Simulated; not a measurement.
SnO in space group R3m (No. 160; Sn on 3a, O on 3a) at seven volumes, DFT-PBEsol with PAW potentials, shape and atoms relaxed at each. One row is withheld.

```
V (Å³/atom)  P (GPa)  gap on the k-mesh (eV)
-----------  -------  ----------------------
17.035          2.69                    0.34
17.597          1.48                    0.23
18.158             ?                       ?
18.720          0.00                    0.30
19.281         -0.52                    0.51
19.843         -0.86                    0.70
20.405         -1.04                    0.85
```

Problem. Fit the shown pressures and predict the withheld one.

Solution. P = (3/2)B₀(x^(7/2) − x^(5/2))[1 + (3/4)(B′ − 4)(x − 1)] with x = (V₀/V)^(2/3). Least squares on the six rows gives V₀ = 18.684 Å³/atom, B₀ = 18.9 GPa, B′ = 9.77. At V = 18.158, x = 1.0192 and P = 0.62 GPa. The run itself gave 0.68 GPa.

Problem. Do the same for the gap.

Solution. A parabola in y = ln(V/V₀) gives E_g = 0.33 + (3.3)y + (34)y² eV; at y = -0.0286 that is 0.27 eV. The run gave 0.10 eV, so one smooth curve does not hold for these values. The edges may move to other bands or points, and the 10×10×10 mesh may miss them: a gap on a mesh is an upper bound, so the small gaps here, and their rise on compression, don't prove that the crystal stays gapped.

A made-up cell: these elements were put on the sites of a structure type; neither database checked (COD, Materials Project) lists it. It is not the phase usual at ambient conditions (space group No. 129). The cell was relaxed with PBEsol under the symmetry of its start; of distortions, only those at the zone centre were tested. Scalar-relativistic: spin–orbit coupling is off unless named, which matters more the heavier the elements.

Potentials: the later of the program's two PAW sets.
